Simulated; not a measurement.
A plane-wave DFT run (scalar-relativistic PAW potentials unless the input names others): input and command.

```yaml
crystal:
  lattice:
    - [0.0, 6.2802268793, 6.2802268793]
    - [6.2802268793, 0.0, 6.2802268793]
    - [6.2802268793, 6.2802268793, 0.0]
  atoms:
    - { symbol: K, position: [0.5, 0.5, 0.5] }
    - { symbol: Cs, position: [0.75, 0.75, 0.75] }
    - { symbol: Cs, position: [0.25, 0.25, 0.25] }
    - { symbol: As, position: [0.0, 0.0, 0.0] }
    - { symbol: I, position: [0.7704541147, 0.2295458853, 0.2295458853] }
    - { symbol: I, position: [0.2454688769, 0.2136228937, 0.7863771063] }
    - { symbol: I, position: [0.2295458853, 0.7704541147, 0.7704541147] }
    - { symbol: I, position: [0.2136228937, 0.7545311231, 0.2454688769] }
    - { symbol: I, position: [0.7863771063, 0.2454688769, 0.7545311231] }
    - { symbol: I, position: [0.7545311231, 0.7863771063, 0.2136228937] }
basis:
  ecutwfc: 420
kpoints:
  mp_grid: { grid: [4, 4, 4] }
hamiltonian:
  XC: pbe
scf:
  occupations: { method: gaussian, width: 0.05 }
  max_iter: 100
output:
  forces: true
  eigenvalues: true
  stress: true
```

```bash
dft run input.yaml --threads 2 --pin off --max-ram 5120MiB --backend cpu --events-out ev --progress --plain --runs-dir out
```

Problem. What will the program do with this input?

Solution. The program refuses it, because of a misspelt key (the key hamiltonian.xc typed as XC). With the key spelt rightly it is accepted.

Abridged log:
```
Error: YAML parse error: error: line 22 column 3: unknown field `XC`, expected one of xc, dispersion, noncollinear_xc, pseudopotentials, hubbard, deformation_potential_offset, integrals
  --> <input>:22:3
   |
20 |   mp_grid: { grid: [4, 4, 4] }
21 | hamiltonian:
22 |   XC: pbe
   |   ^ unknown field `XC`, expected one of xc, dispersion, noncollinear_xc, pseudopotentials, hubbard, deformation_potential_offset, integrals
23 | scf:
24 |   occupations: { method: gaussian, width: 0.05 }
   |
```